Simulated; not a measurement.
Is this Na2Ga stable against decomposition?

Method: DFT PBE, scalar-relativistic, plane waves, PAW. All cells share a 420 eV cutoff and Γ-centred k meshes spaced at most about 0.3 Å⁻¹ (about 0.25 or finer for metals, 2π included). No spin polarisation.

Energies over the elements count from the elements' standard structures at the same level, with no fitted energy shifts.

All energies are static (0 K, no zero-point motion).

The competitors are the elements and 1 reference phase of this chemical system (from databases or known types: NaGa4), relaxed at the same level; some compounds that the Crystallography Open Database lists (Na7Ga13) aren't among them, so the margin is a lower bound.

The candidate was reached from: ordered superstructure of hcp.

```
Na Ga
1.0
     3.38809    0.00000    0.00000
    -1.69404    2.93417    0.00000
     0.00000    0.00000   16.52254
Na Ga
4 2
Direct
  0.33333 0.66667 0.09759
  0.33333 0.66667 0.40241
  0.66667 0.33333 0.90241
  0.66667 0.33333 0.59759
  0.33333 0.66667 0.75000
  0.66667 0.33333 0.25000
```

Q: Where does it stand against these competitors?

A: Not stable. Its formation energy is 0.062 eV/atom. The lowest competing mixture at this composition is this:

```json
{"phase": "Na", "space group": "-", "source": "element", "share of atoms": "0.5833", "ΔE_f (eV/atom)": "-0.0014"}
{"phase": "NaGa4", "space group": "I4/mmm (No. 139)", "source": "COD", "share of atoms": "0.4167", "ΔE_f (eV/atom)": "-0.146"}
```

The lowest database cell of Na (-0.0014) lies slightly below the reference, hence the non-zero entry.

The mixture lies at -0.062 eV/atom, and the candidate lies at least 124 meV/atom above it. The candidate matches no cell in the subsets of the Crystallography Open Database and the Materials Project at hand. Whether it is a true minimum wasn't tested by phonons. It has the 2H molybdenite type.
